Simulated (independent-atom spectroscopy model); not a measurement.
# Electron backscattering and penetration of PrZnSn

Material: PrZnSn, density 7.117 g/cm³ (from a DFT-relaxed cell). Monte Carlo simulation with 6000 electron tracks, free-atom Dirac elastic cross sections and the Joy-Luo stopping power; no straggling, secondaries or channelling.

Beam tilt 30° from the normal.

```
beam (keV)  backscatter coefficient  mean exit energy / beam energy  depth holding 99 % of tracks (nm)  median deposition depth (nm)  radius holding 90 % of exits (nm)
        20                     0.43                            0.76                               1300                           380                                720
        30                     0.45                            0.76                               2500                           730                               1400
        50                     0.47                            0.77                               5800                          1600                               3100
```

Run: 2.4 s of CPU time on 1 thread of Intel(R) Xeon(R) Processor @ 2.60GHz (shared host), peak memory 0.87 GiB.
